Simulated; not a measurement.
Gd:
```yaml
crystal:
  lattice:
    - [3.64020, 0.00000, 0.00000]
    - [-1.82010, 3.15250, 0.00000]
    - [0.00000, 0.00000, 5.90843]
  atoms:
    - { symbol: Gd, position: [0.33333, 0.66667, 0.25000] }
    - { symbol: Gd, position: [0.66667, 0.33333, 0.75000] }
```

Relaxed with r²SCAN. The run started spin-polarised and ended ferromagnetic.

### Question
Map the electron localisation function on the plane through (0.333, 0.667, 0.250) spanned by u = [1, 1, 0] and v = [1, -1, 0] in lattice vectors, from r²SCAN in a plane-wave PAW code.

### Answer
x is the fraction of u, y of v (the angle between them is 90°; rows are the nearest grid lines); atoms in the plane: Gd at (0.00, 0.00), Gd at (0.50, 0.50).
```
| .%@@*: .:. :*@@%. |
|.=%@@*:.:-:.:*@@%=.|
|@@@%*-.:+*+:.-*%@@@|
|@@%*-.:=*#*=:.-*%@@|
|::....=*#%#*=....::|
|    .:=+***+=:.    |
|....::-------::....|
|--:.. .::-::. ..:--|
|=-:. .-+***+-. .:-=|
|:.  :*@@@@@@@*:  .:|
|:. .=%@@%#%@@%=. .:|
|.. :*@@%=.=%@@*: ..|
|-:.:*@@%=.=%@@*:.:-|
|=-..=%@@%#%@@%=..-=|
|*+:.-*%@@@@@%*-.:+*|
|%#+:..-+***+-..:+#%|
|%#*=....:::....=*#%|
|----::.......::----|
|......:::::::......|
|-::. ..:---:.. .::-|
|@@%*-. .:-:. .-*%@@|
|@@@@*:  .:.  :*@@@@|
|.=%@@*: ... :*@@%=.|
| .%@@*: .:. :*@@%. |
```
Scale: ten equal steps from 0.027 (start of ' ') to 0.797 (end of '@'), in the order ' .:-=+*#%@'; x runs from 0.000 to 1.00, y from 0.000 (bottom) to 1.00 (top).

The density is the valence pseudo-density with augmentation charge, so density and ELF within about 1 Å of a nucleus are not all-electron values.

Space group P6_3/mmc (hcp (Mg type)). Symmetry was held in the r²SCAN relaxation. The final state is ferromagnetic, chosen from 5 collinear starts compared on coarse meshes (ties went to the first, and starts can fall back to one state), not a proven ground state. Textbook magnetic order: ferromagnetic. The 4f shell is in the valence, and the state reached may lie above the lowest one. Other orbital occupations within this spin state were not tried. No Hubbard U is applied. Scalar-relativistic: spin–orbit coupling is off unless named, which matters more the heavier the elements.

Potentials: the earlier of the program's two PAW sets. The files were generated under PBE; for other functionals the program regenerates the frozen cores, and for LDA and PBEsol the local potential too.
